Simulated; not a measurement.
# Mg3Sb2 (A-La2O3 type, space group P-3m1): scan of one atom of the cell

Starting cell, Mg3Sb2 (A-La2O3 type, space group P-3m1):

```
CELL_PARAMETERS angstrom
      4.55062     0.00000     0.00000
     -2.27531     3.94095     0.00000
      0.00000     0.00000     7.18045
ATOMIC_POSITIONS crystal
  Sb 0.33333 0.66667 0.22415
  Sb 0.66667 0.33333 0.77585
  Mg 0.00000 0.00000 0.00000
  Mg 0.33333 0.66667 0.63260
  Mg 0.66667 0.33333 0.36740
```

In this cell atom 1 (Sb, nearest neighbour Mg at 2.821 Å; its periodic images, 4.6 Å or more away, move with it) is moved by s along Cartesian [110], unit vector (0.707, 0.707, 0.000); all other atoms and the cell stay fixed.

All values below come from PBEsol (plane waves to 420 eV, PAW, scalar-relativistic). k mesh 10×10×6 (Γ-centred), Fermi-Dirac smearing 0.05 eV. E stands for the smeared free energy. Compression counts positive. F∥ is the force on the atom along that direction. F⊥ is the part of the force across the line. Mg3Sb2 was relaxed with its symmetry unable to fall. Spin-orbit coupling is left out, though Sb is heavy. The PAW data are the program's earlier set. ΔE is measured from the undisplaced structure.

```csv
s (Å),ΔE (eV/cell),|F⊥| (eV/Å),F∥ (eV/Å),P (GPa)
-0.560,0.923,1.336,3.997,3.17
-0.448,0.544,0.760,2.813,1.97
-0.336,0.284,0.383,1.870,1.08
-0.224,0.118,0.155,1.119,0.47
-0.112,0.028,0.036,0.512,0.12
0.000,0.000,0.000,0.000,0.00
0.112,0.026,0.031,-0.459,0.11
0.224,0.102,0.119,-0.902,0.42
0.336,0.228,0.259,-1.357,0.93
0.448,0.407,0.452,-1.844,1.63
0.560,0.643,0.699,-2.371,2.50
```

What the scan shows:

- Energy at s = 0.560 Å = 643 meV/cell
- Force along the line at s = -0.560 Å = 4.00 eV/Å
- Symmetry of the curve = not even: the negative side lies higher at ±0.560 Å
- Shape of the curve = a single well with its minimum at or next to zero displacement
- Force constant k = d²E/ds² at s = 0 (finite differences) = 4.27 eV/Å²
- Harmonic estimate at the end of the scan = ½ks² = 670 meV/cell against the computed 643 meV/cell, so the well is close to harmonic there

(A displaced cell: forces are minus the slopes of the energy, force constants its curvatures, and phonons follow from these.)
